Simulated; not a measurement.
All cells below were computed with r2SCAN (plane-wave PAW, no spin polarisation, atoms fixed as given).

Task: Rank them by the largest positive Bader charge, smallest first.
A.
LuBi2ClO4 (500 eV, 7×7×3 mesh on the cell that ran, as a rule the primitive one, fermi-dirac 0.1 eV)
```cif
data_structure
_symmetry_space_group_name_H-M 'P4/mmm'
_symmetry_Int_Tables_number 123
_cell_length_a 3.7931
_cell_length_b 3.7931
_cell_length_c 8.7863
_cell_angle_alpha 90.000
_cell_angle_beta 90.000
_cell_angle_gamma 90.000
_cell_volume 126.41
loop_
_atom_site_label
_atom_site_type_symbol
_atom_site_symmetry_multiplicity
_atom_site_Wyckoff_symbol
_atom_site_fract_x
_atom_site_fract_y
_atom_site_fract_z
_atom_site_occupancy
Cl1 Cl 1 b 0.00000 0.00000 0.50000 1
Lu1 Lu 1 a 0.00000 0.00000 0.00000 1
O1 O 4 i 0.50000 0.00000 0.84800 1
Bi1 Bi 2 h 0.50000 0.50000 0.71930 1
```
B.
CdAg (500 eV, 10×10×10 mesh on the cell that ran, as a rule the primitive one, fermi-dirac 0.1 eV)
```
Ag Cd
1.0
     3.32273    0.00000    0.00000
     0.00000    3.32273    0.00000
     0.00000    0.00000    3.32273
Ag Cd
1 1
Direct
  0.00000 0.00000 0.00000
  0.50000 0.50000 0.50000
```
C.
MgAu (500 eV, 8×8×8 mesh on the cell that ran, as a rule the primitive one, tetrahedron)
Space group Pm-3m (No. 221). a = 3.323 Å, b = 3.323 Å, c = 3.323 Å, α = 90.00°, β = 90.00°, γ = 90.00°
| atom | site | symmetry | x | y | z |
| --- | --- | --- | --- | --- | --- |
| Mg | 1a | m-3m | 0.0000 | 0.0000 | 0.0000 |
| Au | 1b | m-3m | 0.5000 | 0.5000 | 0.5000 |

Result: B (+0.25 e), C (+1.62 e), A (+2.26 e).

Origins: CdAg, a database entry at a rescaled volume; MgAu, a known structure type with other elements, at an estimated volume; LuBi2ClO4, a database entry at a rescaled volume. Caveats for one or more cells: empty levels are not fully converged; no spin-orbit coupling, which can shift this gap by tenths of an eV.

Timing: 3 timed runs behind this (inputs of 2 to 8 atoms) took 17 to 77 s of wall time each, on one thread (processor not recorded). The program was a development build.
